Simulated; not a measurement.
Given:

Si2N2O:
```
Si2N2O
1.0
    4.46074    -2.75861     0.00000
    4.46074     2.75861     0.00000
    0.00000     0.00000     4.86510
Si N O
4 4 2
Direct
  0.02568   0.32750   0.27109
  0.97432   0.67250   0.77109
  0.67250   0.97432   0.27109
  0.32750   0.02568   0.77109
  0.09410   0.34219   0.61626
  0.90590   0.65781   0.11626
  0.65781   0.90590   0.61626
  0.34219   0.09410   0.11626
  0.78774   0.21226   0.21804
  0.21226   0.78774   0.71804
```

This is the PBEsol-relaxed structure. Tensor components refer to the Cartesian frame of this cell.

**Question.** All from DFT-PBEsol with PAW potentials, unless another level is named. Estimate the piezoelectric stress constants (proper, relaxed ions, C/m²).

**Answer.** e15 = -0.18, e24 = -0.15, e31 = -0.24, e32 = -0.13, e33 = 0.37.

**Question.** And the Debye temperature from the elastic constants?

**Answer.** 829 K.

**Question.** Give the elastic constants (relaxed ions, GPa).

**Answer.** C11 = 296, C22 = 228, C33 = 307, C12 = 72.7, C13 = 47.0, C23 = 31.6, C44 = 131, C55 = 57.4, C66 = 72.8.

Space group Cmc2_1. The first step of the workflow began from a Materials Project structure, measured or hypothetical; the Crystallography Open Database files this formula in space group No. 36, but the cells were not matched. Whether it is the stable phase at ambient conditions was not checked. The cell was relaxed with PBEsol under the symmetry of its start; whether a distortion lowers the energy is not shown.

Potentials: the earlier of the program's two PAW sets. The files were generated under PBE; for other functionals the program regenerates the frozen cores, and for LDA and PBEsol the local potential too.
